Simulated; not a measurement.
Co2P (space group P-62m)

```xyz
9
Lattice="5.6557 0.0000 0.0000 -2.8278 4.8979 0.0000 0.0000 0.0000 3.3597" Properties=species:S:1:pos:R:3 pbc="T T T"
Co     3.4012     0.0000     1.6799
Co     1.1272     1.9524     1.6799
Co    -1.7006     2.9455     1.6799
Co    -0.7309     1.2659     0.0000
Co     1.4617     0.0000     0.0000
Co     2.0970     3.6321     0.0000
P      0.0000     0.0000     1.6799
P      2.8278     1.6326     0.0000
P      0.0000     3.2653     0.0000
```

E(V) scan at fixed shape, V₀ the volume above. The atoms relax within the cell's symmetry.

All values below come from PBEsol (plane waves to 420 eV, PAW, scalar-relativistic). k mesh 10×10×14 (Γ-centred), Fermi-Dirac smearing 0.05 eV. The energy includes the smearing's −TS. Compression counts positive. With the shape held, the modulus is that of even scaling; a crystal free to change shape is softer. Co2P was relaxed with its symmetry unable to fall. Relaxed Co2P ends ferromagnetic. This structure of Co2P comes from the Materials Project and wasn't matched to a measured cell, so whether it has been observed is unchecked; the measured ambient cells at hand have space group No. 62. Other magnetic orders were not checked, so this need not be the ground state. The zero of ΔE is the relaxed starting cell.

```
V (Å³/cell)  ΔE (meV/atom)  moment (μB/cell)  P (GPa)
-----------  -------------  ----------------  -------
87.48                   34              2.86     18.4
88.60                   21              2.93     14.2
89.72                   12              2.98     10.3
90.84                    5              3.03      6.6
91.95                    1              3.07      3.2
93.07                    0              3.10      0.0
94.19                    1              3.13     -3.0
95.30                    5              3.16     -5.8
96.42                   10              3.19     -8.4
97.54                   17              3.21    -10.8
98.65                   27              3.23    -13.0
```

What the scan shows:

- Pressure at the smallest volume: 18.4 GPa
- Energy cost of the largest compression: 34 meV/atom
- Energy cost of the largest expansion: 27 meV/atom
- Bulk modulus at fixed cell shape B₀ (third-order Birch-Murnaghan fit): 257 GPa
- Pressure derivative B₀′ (fit): 4.7
- Equilibrium volume of the fit: 10.34 Å³/atom
- Pressure for 5 % compression (fit): 14.9 GPa

(A scan under strain: stresses follow from slopes of the energy per volume, elastic moduli from its curvatures.)
